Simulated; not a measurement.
MgS (wurtzite, space group No. 186) under volume change, the unnamed program at the LDA level (PAW), shape and atoms relaxed at each volume.

```json
[
 {"V (Å³/atom)": "19.896", "E − E(relaxed) (meV/atom)": "39.2", "P (GPa)": "6.82", "gap on the k-mesh (eV)": "3.69"},
 {"V (Å³/atom)": "20.552", "E − E(relaxed) (meV/atom)": "16.6", "P (GPa)": "4.26", "gap on the k-mesh (eV)": "3.61"},
 {"V (Å³/atom)": "21.208", "E − E(relaxed) (meV/atom)": "3.9", "P (GPa)": "1.98", "gap on the k-mesh (eV)": "3.48"},
 {"V (Å³/atom)": "21.863", "E − E(relaxed) (meV/atom)": "0.0", "P (GPa)": "0.00", "gap on the k-mesh (eV)": "3.35"},
 {"V (Å³/atom)": "22.519", "E − E(relaxed) (meV/atom)": "3.6", "P (GPa)": "-1.71", "gap on the k-mesh (eV)": "3.20"},
 {"V (Å³/atom)": "23.175", "E − E(relaxed) (meV/atom)": "13.6", "P (GPa)": "-3.18", "gap on the k-mesh (eV)": "3.07"},
 {"V (Å³/atom)": "23.831", "E − E(relaxed) (meV/atom)": "29.3", "P (GPa)": "-4.44", "gap on the k-mesh (eV)": "2.94"}
]
```

Problem. What does a third-order Birch–Murnaghan fit give for V₀, B₀ and B′?

Solution. V₀ = 21.87 Å³/atom, B₀ = 60.8 GPa, B′ = 3.7.

Problem. Roughly how does the gap respond to pressure, taking a straight line in ln V through all seven volumes?

Solution. dE_g/d ln V ≈ -4.3 eV, so dE_g/dP = −(dE_g/d ln V)/B₀ ≈ 71 meV/GPa (for the gap sampled on this mesh). This is an average over the range: the gap changes faster around equilibrium than at the strongest compression.

Space group P6_3mc (wurtzite). The workflow started from a Materials Project entry (that database holds measured and hypothetical structures alike); the Crystallography Open Database copy checked does not list it. COD files the formula under space group No. 225, so this cell is another polymorph or a model. Whether it is the stable phase at ambient conditions was not checked. Symmetry was held in the LDA relaxation; phonons on a q-mesh show no instability.

Potentials: the later of the program's two PAW sets.
